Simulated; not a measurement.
With PBE+D3(BJ) in a plane-wave PAW code, GaO in the hexagonal phase (P6_3/mmc; Ga on 4f, O on 4f) relaxes to a = 3.101 Å, c = 12.690 Å. Ga has 3 nearest neighbours from 1.93 Å (trigonal pyramidal); O has 3 nearest neighbours from 1.93 Å (trigonal pyramidal). Its formation energy from the elements is -1.43 eV/atom, with no fitted shifts.

The Kohn–Sham gap is 0.95 eV (smallest direct gap 0.96 eV). Gap from PBE+D3(BJ) with spin–orbit coupling: 0.95 eV. Electrons at the band edge weigh 0.14, 0.26, 0.26 mₑ (principal values).

The bulk modulus is 48.2 GPa.

The start of the workflow was typed in or built on a structure type; neither database checked (COD, Materials Project) lists it. Whether it is the stable phase at ambient conditions was not checked. The cell was relaxed with PBE+D3(BJ) under the symmetry of its start; its stability against distortions is not shown here. The references are the lowest solids computed at this level, not always the standard phases (solids in place of the gases). Spin–orbit coupling is left out wherever it is not named.

Potentials: the earlier of the program's two PAW sets.
